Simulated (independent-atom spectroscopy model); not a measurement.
EuAgAs: calculated X-ray and electron spectroscopy data

Density 7.765 g/cm³ (from a cell in the Crystallography Open Database); formula mass 335 g/mol; mass fractions Eu 45.4 %, Ag 32.2 %, As 22.4 %.

**Photoelectron survey.** Simulated without chemical shifts from Dirac-Slater cross sections, dipole angular factors and TPP-2M paths; analyser transmission is flat. The TPP-2M gap parameter is set to 0, which shortens the paths if the solid is an insulator. At this photon energy non-dipole terms are ignored and TPP-2M is extrapolated. Listed are full shells bound by more than 14 eV, with kinetic energy above 150 eV and area above 1 % of the strongest (a doublet is listed only if both partners pass the cuts on binding and kinetic energy, and then whole if its stronger partner passes 1 %); Auger lines and the 2s levels of N, O and F are left out, and shallow levels are bands in real solids.

Conditions: photon energy 9251.7 eV, 54.7° between source and analyser.

| binding energy (eV) | assignment | relative intensity |
| --- | --- | --- |
| 22.0 | Eu 5p | 2.3 |
| 32.0 | Eu 5s | 1.2 |
| 58.3 | Ag 4p3/2 | 2.4 |
| 63.7 | Ag 4p1/2 | 1.4 |
| 97.0 | Ag 4s | 2.5 |
| 127.7 | Eu 4d5/2 | 3.9 |
| 133.0 | Eu 4d3/2 | 2.9 |
| 141.2 | As 3p3/2 | 2.3 |
| 146.2 | As 3p1/2 | 1.3 |
| 204.7 | As 3s | 4.0 |
| 257.0 | Eu 4p3/2 | 10.4 |
| 284.0 | Eu 4p1/2 | 6.2 |
| 360.0 | Eu 4s | 7.0 |
| 368.3 | Ag 3d5/2 | 2.6 |
| 374.0 | Ag 3d3/2 | 1.9 |
| 573.0 | Ag 3p3/2 | 13.8 |
| 603.8 | Ag 3p1/2 | 7.9 |
| 719.0 | Ag 3s | 12.4 |
| 1127.5 | Eu 3d5/2 | 18.5 |
| 1158.6 | Eu 3d3/2 | 13.8 |
| 1323.6 | As 2p3/2 | 15.1 |
| 1359.1 | As 2p1/2 | 8.3 |
| 1481.0 | Eu 3p3/2 | 43.2 |
| 1527.0 | As 2s | 22.9 |
| 1614.0 | Eu 3p1/2 | 25.1 |
| 1800.0 | Eu 3s | 24.9 |
| 3351.0 | Ag 2p3/2 | 63.6 |
| 3524.0 | Ag 2p1/2 | 36.0 |
| 3806.0 | Ag 2s | 44.1 |
| 6977.0 | Eu 2p3/2 | 100.0 |
| 7617.0 | Eu 2p1/2 | 46.1 |
| 8052.0 | Eu 2s | 23.7 |

**Electron-excited X-ray lines.** Simulated for a thin foil from relativistic binary-encounter-Bethe cross sections with tabulated yields, Coster-Kronig feeding and branching; no absorption or detector response. Only a fixed set of main lines is modelled (Kα, Kβ; from Sc Lℓ, Lη, Lα, Lβ1-4,6,15, Lγ1-3; from Gd Mα and Mβ, which are rough), and Siegbahn partners within 80 eV are merged at their weighted mean. Lines under 0.5 % are left out.

Conditions: 300 keV beam, spectrum up to 10 keV.

```
energy (keV)  assignment  relative intensity
       1.120       As Lℓ                 4.4
       1.155       As Lη                 1.7
       1.282    As Lα1,2                94.3
       1.317      As Lβ1                39.9
       1.384    As Lβ3,4                 5.6
       2.634       Ag Lℓ                 3.7
       2.806       Ag Lη                 1.1
       2.984    Ag Lα1,2               100.0
       3.151      Ag Lβ1                38.0
       3.223    Ag Lβ3,4                 9.4
       3.256      Ag Lβ6                0.71
       3.348   Ag Lβ2,15                 9.1
       3.520      Ag Lγ1                 3.6
       3.747    Ag Lγ2,3                 1.7
       5.177       Eu Lℓ                 3.9
       5.817       Eu Lη                 1.2
       5.843    Eu Lα1,2                95.7
       6.438      Eu Lβ4                 6.4
       6.457      Eu Lβ1                42.7
       6.571      Eu Lβ3                 9.2
       6.617      Eu Lβ6                0.91
       6.844   Eu Lβ2,15                16.0
       7.484      Eu Lγ1                 7.4
       7.784    Eu Lγ2,3                 3.8
```

**X-ray fluorescence.** Simulated primary fluorescence of a thick homogeneous sample (Sherman equation, xraylib cascade cross sections); no secondary enhancement or detector response. Only a fixed set of main lines is modelled (Kα, Kβ; from Sc Lℓ, Lη, Lα, Lβ1-4,6,15, Lγ1-3; from Gd Mα and Mβ, which are rough), and Siegbahn partners within 80 eV are merged at their weighted mean. Lines under 1 keV or 0.3 % are left out.

Conditions: 17.479 keV photons, incidence 30°, take-off 60° from the surface.

| energy (keV) | assignment | relative intensity | depth (μm) |
| --- | --- | --- | --- |
| 2.984 | Ag Lα1,2 | 0.67 | 1.0 |
| 5.177 | Eu Lℓ | 0.42 | 2.2 |
| 5.843 | Eu Lα1,2 | 13.2 | 2.8 |
| 6.438 | Eu Lβ4 | 1.7 | 3.4 |
| 6.457 | Eu Lβ1 | 9.7 | 3.4 |
| 6.571 | Eu Lβ3 | 2.6 | 3.6 |
| 6.844 | Eu Lβ2,15 | 3.0 | 3.8 |
| 7.484 | Eu Lγ1 | 1.6 | 3.2 |
| 7.784 | Eu Lγ2,3 | 0.88 | 3.0 |
| 10.532 | As Kα1,2 | 100.0 | 4.8 |
| 11.724 | As Kβ1,3 | 17.3 | 5.6 |
| 11.864 | As Kβ2 | 0.65 | 5.7 |

The depth is the 1/e sampling depth of each line in this geometry.
